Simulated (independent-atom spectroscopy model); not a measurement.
## X-ray reflectivity of MoS₂ / Fe / WS₂ / Si

Simulated: specular X-ray reflectivity by Parratt recursion with Névot-Croce roughness and Henke factors; no beam divergence or background; θ is the grazing angle of incidence, not 2θ. Photon energy 8047.8 eV; layers from the top.

```tsv
layer	density (g/cm³)	thickness (nm)	roughness of its top (nm)
MoS₂	4.7	7.86	0.65
Fe	7.09	1.8	0.6
WS₂	7.22	44.3	0.6
Si	2.33	substrate	0.84
```

| θ (°) | log₁₀ R |
| --- | --- |
| 0.07 | -0.01 |
| 0.09 | -0.01 |
| 0.11 | -0.02 |
| 0.13 | -0.02 |
| 0.15 | -0.03 |
| 0.17 | -0.03 |
| 0.19 | -0.04 |
| 0.21 | -0.04 |
| 0.23 | -0.05 |
| 0.25 | -0.06 |
| 0.27 | -0.08 |
| 0.29 | -0.10 |
| 0.31 | -0.13 |
| 0.33 | -0.21 |
| 0.35 | -0.46 |
| 0.37 | -0.98 |
| 0.39 | -1.86 |
| 0.41 | -1.65 |
| 0.43 | -2.89 |
| 0.45 | -1.83 |
| 0.47 | -2.84 |
| 0.49 | -1.99 |
| 0.51 | -1.88 |
| 0.53 | -2.62 |
| 0.55 | -1.99 |
| 0.57 | -1.87 |
| 0.59 | -2.36 |
| 0.61 | -2.26 |
| 0.63 | -1.95 |
| 0.65 | -2.17 |
| 0.67 | -2.64 |
| 0.69 | -2.27 |
| 0.71 | -2.19 |
| 0.73 | -2.59 |
| 0.75 | -2.90 |
| 0.77 | -2.52 |
| 0.79 | -2.58 |
| 0.81 | -3.18 |
| 0.83 | -3.36 |
| 0.85 | -2.95 |
| 0.87 | -3.15 |
| 0.89 | -4.42 |
| 0.91 | -3.74 |
| 0.93 | -3.46 |
| 0.95 | -4.11 |
| 0.97 | -4.29 |
| 0.99 | -3.51 |
| 1.01 | -3.58 |
| 1.03 | -4.31 |
| 1.05 | -3.70 |
| 1.07 | -3.34 |
| 1.09 | -3.46 |
| 1.11 | -3.88 |
| 1.13 | -3.62 |
| 1.15 | -3.36 |
| 1.17 | -3.47 |
| 1.19 | -3.84 |
| 1.21 | -3.78 |
| 1.23 | -3.55 |
| 1.25 | -3.64 |

The reflectivity stays below one half from 0.35° on. Away from its ends the grid shows 13 minima deeper than 0.02 in log₁₀ R, and log₁₀ R is -3.6 at 1.25°.
